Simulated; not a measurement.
RaPd₂ (AlB2-type structure)

Method: PBEsol, scalar-relativistic; no spin polarisation; PAW, 600 eV, 8×8×8 k-mesh, Gaussian smearing of 0.05 eV. The datasets are the program's generated set soft_2.

```yaml
crystal:
  lattice:
    - [4.46328, 0.00000, 0.00000]
    - [-2.23164, 3.86531, 0.00000]
    - [0.00000, 0.00000, 4.51426]
  atoms:
    - { symbol: Ra, position: [0.00000, 0.00000, 0.00000] }
    - { symbol: Pd, position: [0.33333, 0.66667, 0.50000] }
    - { symbol: Pd, position: [0.66667, 0.33333, 0.50000] }
```

This is a trial structure made by placing the elements on a prototype's sites, so it needn't be the stable form.

The cell has space group P6/mmm (read at 0.01 Å). In it the stress is -0.02, -0.02, -0.05, 0.00, 0.00, 0.00 GPa and the largest force component 0.000 eV/Å. Each change below starts from this cell, without further relaxation. Stress is in GPa, positive in compression, in the order xx, yy, zz, yz, xz, xy; energies are counted from the cell above and are free energies with the smearing's entropy, which match forces and stress in a metal.

**Question.** One atom was moved along a Cartesian axis, and these forces appeared. Which atom, and about how far?
```
atom  Fx (eV/Å)      Fy     Fz
 Ra1      0.000  -0.189  0.000
 Pd2      0.000   0.106  0.000
 Pd3      0.000   0.083  0.000
```

**Answer.** Atom 1 (Ra) is moved by 0.12 Å along y; the energy changes by 11.3 meV per cell.

**Question.** What stress follows from an engineering strain of 2 % in xz, atoms carried along?

**Answer.** -0.01, -0.01, -0.04, 0.00, -0.36, 0.00 GPa; the energy changes by 1.8 meV per cell.
The change of the stress over the strain gives a clamped-atom stiffness of about 18.1 GPa for this component.
In a harmonic crystal the energy would rise by V(½Cε² − σ₀ε), with σ₀ the stress of the unstrained cell, = 1.8 meV, which matches.

These numbers lack spin–orbit coupling.

Timing: 3 timed runs behind this (PBEsol single point; inputs of 3 atoms) took 25 to 33 s of wall time each, on 4 threads (processor not recorded). Launch command: `dft run input.yaml --threads 4 --pin off --max-ram 4096MiB --backend cpu --events-out ev --progress --plain --runs-dir out`. The program was a development build.
